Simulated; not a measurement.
Consider the following.

Mn$_{3}$SiN:
```yaml
crystal:
  lattice:
    - [3.71892, 0.00000, 0.00000]
    - [0.00000, 3.71892, 0.00000]
    - [0.00000, 0.00000, 3.71892]
  atoms:
    - { symbol: Si, position: [0.00000, 0.00000, 0.00000] }
    - { symbol: N, position: [0.50000, 0.50000, 0.50000] }
    - { symbol: Mn, position: [0.50000, 0.50000, 0.00000] }
    - { symbol: Mn, position: [0.50000, 0.00000, 0.50000] }
    - { symbol: Mn, position: [0.00000, 0.50000, 0.50000] }
```
The run is spin-polarised.

This is the PBE-relaxed structure.

**Question.** All from PBE in a plane-wave PAW code, unless another level is named. Give the magnetic order.

**Answer.** ferromagnetic.

Space group Pm-3m (anti-perovskite). The start of the workflow was typed in or built on a structure type; neither database checked (COD, Materials Project) lists it. Whether it is the stable phase at ambient conditions was not checked. Symmetry was held in the PBE relaxation; its stability against distortions is not shown here. Magnetic state: ferromagnetic, chosen from 4 collinear starts compared on coarse meshes (ties went to the first, and starts can fall back to one state), not a proven ground state. The volume moved by -16 % from the start of the relaxation. No Hubbard U is applied.

Potentials: the earlier of the program's two PAW sets.
